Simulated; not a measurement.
Input file for the program:

Input:
```yaml
crystal:
  lattice:
    - [-2.1535653346, 2.1535653346, 9.9891328877]
    - [2.1535653346, -2.1535653346, 9.9891328877]
    - [2.1535653346, 2.1535653346, -9.9891328877]
  atoms:
    - { symbol: Cs, position: [0.6698280419, 0.6698280419, 0.0] }
    - { symbol: Cs, position: [0.3301719581, 0.3301719581, 0.0] }
    - { symbol: Br, position: [0.0598134802, 0.0598134802, 0.0] }
    - { symbol: Br, position: [0.9401865198, 0.9401865198, 0.0] }
    - { symbol: F, position: [0.8161158925, 0.8161158925, 0.0] }
    - { symbol: F, position: [0.1838841075, 0.1838841075, 0.0] }
kpoints:
  mp_grid: { grid: [9, 9, 9] }
hamiltonian:
  xc: r2scan
  pseudopotentials: { kind: paw }
scf:
  occupations: { method: gaussian, width: 0.01 }
relax:
  f_tol: 0.01
  max_steps: 60
  cell: { stress_tol: 0.008 }
output: { eigenvalues: true }
```

Output (shortened):

```
basis.fft_grid_basis auto: the FFT boxes are laid along the combinations [[1, 0, 1], [0, 1, 1], [0, 0, 1]] of the cell's own vectors, 4.307, 4.307 and 10.443 Å …
Pseudopotential: Cs, paw, valence charge 9
Pseudopotential: Br, paw, valence charge 7
Pseudopotential: F, paw, valence charge 7
Functional definition: r2SCAN
Crystal: 6 atoms, lattice volume = 185.312 Å³
Basis set: ecut = 500 eV, 4669 PW (Γ), FFT grids on a1+a3, a2+a3, a3, exchange–correlation on 128×128×320 points (64 copies of the dense FFT grid, shifted against one another)
Bands: 29, of which v1, the nominal top of the filled ones, is band 23 counted from 1 (22 counted from 0)
Symmetry: 16 space group operations
Space group: I4/mmm (ITA 139), of the structure as read, at distance tolerance 5.7e-5 Å
k-points: 75 of 729
SCF iter   1: F=—  HF=-18583.025177 eV  |F-HF|=—  |Δ(HF+E_count)|=         —  Δρ=4.60e-3  dr2=5.00e-2  dr2_τ=5.82e-2  ethr=1.77e-3  ⟨swp⟩=8.5  Hψ=11457  notcnv=0
preconditioner: auto → Resta (q_TF=auto, 2.163 Å⁻¹)
SCF iter   2: F=—  HF=-18583.092188 eV  |F-HF|=—  |Δ(HF+E_count)|=   6.70e-2  Δρ=2.20e-3  dr2=9.74e-3  dr2_τ=8.23e-4  ethr=1.09e-4  ⟨swp⟩=3.0  Hψ=4999  notcnv=0  defer=127
SCF iter   3: F=—  HF=-18583.089901 eV  |F-HF|=—  |Δ(HF+E_count)|=   2.29e-3  Δρ=9.25e-4  dr2=2.18e-3  dr2_τ=1.75e-4  ethr=2.12e-5  ⟨swp⟩=3.0  Hψ=3921  notcnv=0  defer=127
SCF iter   4: F=—  HF=-18583.089364 eV  |F-HF|=—  |Δ(HF+E_count)|=   5.37e-4  Δρ=3.67e-4  dr2=2.16e-4  dr2_τ=1.75e-5  ethr=4.74e-6  ⟨swp⟩=2.8  Hψ=4216  notcnv=0  defer=127
SCF iter   5: F=—  HF=-18583.089374 eV  |F-HF|=—  |Δ(HF+E_count)|=   9.92e-6  Δρ=9.29e-5  dr2=1.85e-5  dr2_τ=8.69e-7  ethr=4.70e-7  ⟨swp⟩=2.1  Hψ=3730  notcnv=0  defer=127
SCF iter   6: F=—  HF=-18583.089445 eV  |F-HF|=—  |Δ(HF+E_count)|=   7.08e-5  Δρ=1.41e-5  dr2=4.48e-7  dr2_τ=2.47e-8  ethr=4.03e-8  ⟨swp⟩=2.1  Hψ=3432  notcnv=0  defer=127
SCF iter   7: F=-18583.089445 eV  HF=-18583.089445 eV  |F-HF|=2.03e-8  |Δ(HF+E_count)|=   4.91e-7  Δρ=3.52e-6  dr2=2.52e-8  dr2_τ=1.41e-9  ethr=2.17e-10  ⟨swp⟩=12.3  Hψ=12307  notcnv=0
SCF 1 converged in 7 iterations: F = -18583.089445 eV  dr2 = 2.52e-8
relax step   1: F+E_penalty+E_count = -18583.08944536 eV  Δ(F+E_penalty+E_count) = +0.000e0 eV  max|allowed force component| = 7.756e-3 eV/Å  Δτ_max = 0.0000 Å  P = -0.004 GPa  Ω = 185.312 Å³  (7 SCF iters, dr2 threshold 1.00e-7 eV, accepted)
Crystal: 6 atoms, lattice volume = 185.216 Å³
iter 1 solved again at ethr=3.25e-8 eV; its pass at ethr=3.10e-3 eV (dr2=1.50e-5 eV) is discarded
SCF iter   1: F=—  HF=-18583.089363 eV  |F-HF|=—  |Δ(HF+E_count)|=         —  Δρ=8.97e-5  dr2=1.63e-5  dr2_τ=5.50e-5  ethr=3.25e-8  ⟨swp⟩=3.0  Hψ=13027  notcnv=0
preconditioner: auto → Resta (q_TF=auto, 2.163 Å⁻¹)
SCF iter   2: F=—  HF=-18583.089426 eV  |F-HF|=—  |Δ(HF+E_count)|=   6.32e-5  Δρ=4.76e-5  dr2=4.95e-6  dr2_τ=1.77e-7  ethr=3.25e-8  ⟨swp⟩=2.0  Hψ=4348  notcnv=0
SCF iter   3: F=—  HF=-18583.089425 eV  |F-HF|=—  |Δ(HF+E_count)|=   6.81e-7  Δρ=2.40e-5  dr2=7.72e-7  dr2_τ=7.70e-8  ethr=1.08e-8  ⟨swp⟩=2.0  Hψ=3405  notcnv=0
SCF iter   4: F=—  HF=-18583.089491 eV  |F-HF|=—  |Δ(HF+E_count)|=   6.60e-5  Δρ=7.62e-6  dr2=8.50e-8  dr2_τ=8.68e-9  ethr=1.68e-9  ⟨swp⟩=2.0  Hψ=3757  notcnv=0
SCF iter   5: F=—  HF=-18583.089491 eV  |F-HF|=—  |Δ(HF+E_count)|=   3.99e-8  Δρ=1.72e-6  dr2=9.60e-9  dr2_τ=5.79e-10  ethr=1.85e-10  ⟨swp⟩=2.0  Hψ=3834  notcnv=0
SCF iter   6: F=-18583.089491 eV  HF=-18583.089491 eV  |F-HF|=5.53e-10  |Δ(HF+E_count)|=   4.01e-9  Δρ=5.30e-7  dr2=7.28e-10  dr2_τ=3.37e-11  ethr=4.71e-12  ⟨swp⟩=5.0  Hψ=8712  notcnv=0
SCF 2 converged in 6 iterations: F = -18583.089491 eV  dr2 = 7.28e-10
relax step   2: F+E_penalty+E_count = -18583.08949149 eV  Δ(F+E_penalty+E_count) = -4.613e-5 eV  max|allowed force component| = 3.191e-3 eV/Å  Δτ_max = 0.0013 Å  P = -0.001 GPa  Ω = 185.216 Å³  energy of the carried Pulay correction = +1.300e-5 eV  (6 SCF …
Crystal: 6 atoms, lattice volume = 185.162 Å³
Basis set: ecut = 500 eV, 4677 PW (Γ), FFT grids on a1+a3, a2+a3, a3, exchange–correlation on 128×128×320 points (64 copies of the dense FFT grid, shifted against one another)
iter 1 solved again at ethr=3.71e-7 eV; its pass at ethr=3.10e-3 eV (dr2=1.71e-4 eV) is discarded
SCF iter   1: F=—  HF=-18583.089365 eV  |F-HF|=—  |Δ(HF+E_count)|=         —  Δρ=2.21e-4  dr2=1.76e-4  dr2_τ=2.61e-4  ethr=3.71e-7  ⟨swp⟩=2.9  Hψ=11500  notcnv=0
preconditioner: auto → Resta (q_TF=auto, 2.163 Å⁻¹)
SCF iter   2: F=—  HF=-18583.089449 eV  |F-HF|=—  |Δ(HF+E_count)|=   8.38e-5  Δρ=1.11e-4  dr2=2.52e-5  dr2_τ=1.94e-6  ethr=3.71e-7  ⟨swp⟩=2.0  Hψ=4256  notcnv=0
SCF iter   3: F=—  HF=-18583.089446 eV  |F-HF|=—  |Δ(HF+E_count)|=   3.16e-6  Δρ=5.57e-5  dr2=5.82e-6  dr2_τ=5.84e-7  ethr=5.48e-8  ⟨swp⟩=2.0  Hψ=3750  notcnv=0
SCF iter   4: F=—  HF=-18583.089445 eV  |F-HF|=—  |Δ(HF+E_count)|=   6.84e-7  Δρ=1.57e-5  dr2=4.27e-7  dr2_τ=1.99e-8  ethr=1.27e-8  ⟨swp⟩=2.1  Hψ=2747  notcnv=0
SCF iter   5: F=—  HF=-18583.089511 eV  |F-HF|=—  |Δ(HF+E_count)|=   6.62e-5  Δρ=3.05e-6  dr2=1.83e-8  dr2_τ=1.22e-9  ethr=9.29e-10  ⟨swp⟩=2.1  Hψ=3443  notcnv=0
SCF iter   6: F=—  HF=-18583.089511 eV  |F-HF|=—  |Δ(HF+E_count)|=   1.19e-8  Δρ=9.71e-7  dr2=1.80e-9  dr2_τ=8.81e-11  ethr=3.98e-11  ⟨swp⟩=2.1  Hψ=3497  notcnv=0
SCF iter   7: F=-18583.089511 eV  HF=-18583.089511 eV  |F-HF|=1.35e-10  |Δ(HF+E_count)|=   2.06e-9  Δρ=1.99e-7  dr2=7.61e-11  dr2_τ=3.25e-12  ethr=1.00e-12  ⟨swp⟩=5.5  Hψ=9759  notcnv=0
SCF 3 converged in 7 iterations: F = -18583.089511 eV  dr2 = 7.61e-11
relax step   3: F+E_penalty+E_count = -18583.08951141 eV  Δ(F+E_penalty+E_count) = -1.992e-5 eV  max|allowed force component| = 8.350e-4 eV/Å  Δτ_max = 0.0020 Å  P = +0.003 GPa  Ω = 185.162 Å³  energy of the carried Pulay correction = +1.845e-5 eV  (7 SCF …
Crystal: 6 atoms, lattice volume = 185.162 Å³
iter 1 solved again at ethr=5.29e-7 eV; its pass at ethr=3.10e-3 eV (dr2=2.43e-4 eV) is discarded
SCF iter   1: F=—  HF=-18583.089426 eV  |F-HF|=—  |Δ(HF+E_count)|=         —  Δρ=1.31e-5  dr2=7.93e-9  dr2_τ=7.78e-9  ethr=5.29e-7  ⟨swp⟩=4.0  Hψ=18872  notcnv=0
preconditioner: auto → Resta (q_TF=auto, 2.163 Å⁻¹)
SCF iter   2: F=—  HF=-18583.089494 eV  |F-HF|=—  |Δ(HF+E_count)|=   6.72e-5  Δρ=6.57e-6  dr2=2.12e-9  dr2_τ=3.78e-8  ethr=1.72e-11  ⟨swp⟩=4.0  Hψ=6625  notcnv=0
SCF iter   3: F=—  HF=-18583.089493 eV  |F-HF|=—  |Δ(HF+E_count)|=   7.70e-7  Δρ=2.14e-6  dr2=2.13e-10  dr2_τ=4.00e-9  ethr=4.61e-12  ⟨swp⟩=2.0  Hψ=3667  notcnv=0
SCF iter   4: F=—  HF=-18583.089493 eV  |F-HF|=—  |Δ(HF+E_count)|=   1.02e-7  Δρ=1.73e-7  dr2=3.81e-11  dr2_τ=1.11e-11  ethr=1.00e-12  ⟨swp⟩=2.0  Hψ=3900  notcnv=0
SCF iter   5: F=—  HF=-18583.089493 eV  |F-HF|=—  |Δ(HF+E_count)|=  7.28e-12  Δρ=4.92e-8  dr2=5.31e-12  dr2_τ=1.26e-12  ethr=1.00e-12  ⟨swp⟩=1.0  Hψ=2175  notcnv=0
SCF iter   6: F=-18583.089493 eV  HF=-18583.089493 eV  |F-HF|=3.64e-12  |Δ(HF+E_count)|=  3.64e-12  Δρ=1.12e-8  dr2=3.95e-13  dr2_τ=2.33e-14  ethr=1.00e-12  ⟨swp⟩=5.3  Hψ=9124  notcnv=0
SCF 4 converged in 6 iterations: F = -18583.089493 eV  dr2 = 3.95e-13
relax step   4: F+E_penalty+E_count = -18583.08949274 eV  Δ(F+E_penalty+E_count) = +1.867e-5 eV  max|allowed force component| = 8.336e-4 eV/Å  Δτ_max = 0.0000 Å  P = +0.003 GPa  Ω = 185.162 Å³  stress off target by 3.04e-3 GPa  SCF on the basis re-selected at …
basis re-selected at this cell: Δ(F+E_penalty+E_count) = +1.867e-5 eV, ΔP = +0.000 GPa vs the last step
the relaxation is at rest under the 16 symmetry operations that the run kept from its start: a minimum is not shown …
SCF converged after 6 iterations
Stability not checked: this state was not tested for a lower state beside it, because too few of the mixer's solves of this state at the end of the SCF gave a …
Free energy (F): -18583.089493 eV
Harris-Foulkes:  -18583.089493 eV  (|F-HF|=3.64e-12)
Internal energy: -18583.089493 eV  (E = F + TS)
E sigma→0 (E₀):  -18583.089493 eV
Fermi energy:    3.382806 eV
--- Per-component energies (eV) ---
  E_band       = -238.698042
  E_kinetic    = 967.339312
  E_local      = -2677.528376  (includes V_loc(G=0)·N_el)
  E_nonlocal   = 343.839693
  E_hartree    = 1011.119907
  E_xc         = -985.175369
  E_vxc        = -738.019494  (∫ρ·V_xc dr)
  E_paw        = -15132.781065  (= ΣΔE_a)
  E_vpaw       = -199.080240  (= ΣTr[D̂ρ^β])
  E_aug_tail   = 0.002048  (compensation charges beyond the density's cutoff)
  E_vtau       = 42.509221  (kinetic-family band-sum trace: ∫τ·v_τ [+ j·A + Jᵃ·Aᵃ] dr)
  E_ewald      = -2109.626231
  E_core_change = -0.279412  (= ΣΔE_core)
  E_smearing   =  0.000000  (= −TS)
  E_closure    =  0.000000  (closes the sum)
  Σ components = -18583.089493   (vs F -18583.089493, Δ=0.00e0)
  [band-id]    e_kinetic+e_local+e_nonlocal+2·e_hartree+e_vxc+e_vpaw+e_augmentation_tail+e_vtau = -238.698021   (vs E_band -238.698042, Δ=2.02e-5)
--- Forces (eV/Å), atoms counted from 1 ---
  atom   1  Cs     0.00000000     0.00000000    -0.00061695
  atom   2  Cs     0.00000000     0.00000000     0.00061695
  atom   3  Br     0.00000000     0.00000000    -0.00069570
  atom   4  Br     0.00000000     0.00000000     0.00069570
  atom   5  F      0.00000000     0.00000000    -0.00083356
  atom   6  F      0.00000000     0.00000000     0.00083356
  max |Σ_I F_I| component: 8.13e-19 eV/Å
--- Stress (GPa, compression-positive) ---
        0.003041       0.000000       0.000000
        0.000000       0.003041       0.000000
        0.000000       0.000000       0.001853
  P = ⅓ Tr σ = 0.0026 GPa (0.026 kbar)
--- Band table (eV; the first three rows and the last of 75) ---
  k-point 0: bands = ["-19.3310", "-19.2196", "-17.5205", "-17.4573", "-13.5457", "-11.1259", "-4.5687", "-4.0421", "-4.0421", "-3.9118", "-3.8474", "-3.8474", "-2.1753", "0.0106", "0.0304", "0.0304", "0.6804", "0.6804", "0.7427", "0.7427", "1.0553", …
  k-point 1: bands = ["-19.3105", "-19.2108", "-17.5275", "-17.4706", "-13.5340", "-11.1146", "-4.5199", "-4.1258", "-4.0072", "-3.9183", "-3.9097", "-3.8620", "-2.1703", "-0.1381", "-0.0419", "0.0102", "0.4693", "0.6195", "0.6932", "0.7417", "1.0762", …
  k-point 2: bands = ["-19.2638", "-19.1957", "-17.5331", "-17.4940", "-13.5039", "-11.0847", "-4.3879", "-4.3286", "-4.0924", "-4.0469", "-4.0140", "-3.8897", "-2.1940", "-0.3858", "-0.2210", "0.0250", "0.1974", "0.4691", "0.7330", "0.7562", "1.1091", …
  k-point 74: bands = ["-19.3194", "-19.2159", "-17.5250", "-17.4645", "-13.5360", "-11.1297", "-4.4032", "-4.1069", "-4.0188", "-3.9574", "-3.8820", "-3.8256", "-2.4142", "-0.0534", "0.0450", "0.1515", "0.5365", "0.5559", "0.7271", "0.7428", "1.1651", …
--- Relaxed structure (3 steps of the walk, 3 accepted, 1 SCFs on fresh bases) ---
  F+E_penalty+E_count = -18583.08949274 eV   max|allowed force component| = 8.336e-4 eV/Å   (the final SCF, on the basis selected at the relaxed cell)
  cell:  # Å, volume = 185.1623 Å³
    - [-2.15153657726778, 2.15153657726778, 9.999887873841658]
    - [2.15153657726778, -2.15153657726778, 9.999887873841658]
    - [2.15153657726778, 2.15153657726778, -9.999887873841658]
  atoms:
    - { symbol: Cs, position: [0.6698656197857045, 0.6698656197857045, 0.0] }
    - { symbol: Cs, position: [0.33013438021429553, 0.33013438021429553, 0.0] }
    - { symbol: Br, position: [0.0597283389435015, 0.0597283389435015, 0.0] }
    - { symbol: Br, position: [0.9402716610564987, 0.9402716610564987, 0.0] }
    - { symbol: F, position: [0.8162061286696871, 0.8162061286696871, 0.0] }
    - { symbol: F, position: [0.18379387133031286, 0.18379387133031286, 0.0] }
```

Cost: around 3 core-minutes (rough) on shared cores.

The workflow started from a Materials Project entry (that database holds measured and hypothetical structures alike); the Crystallography Open Database copy checked does not list it. Whether it is the stable phase at ambient conditions was not checked. Symmetry was held in the r²SCAN relaxation; whether a distortion lowers the energy is not shown. Scalar-relativistic: spin–orbit coupling is off unless named, which matters more the heavier the elements.

Potentials: the later of the program's two PAW sets.

The program is a plane-wave DFT code.
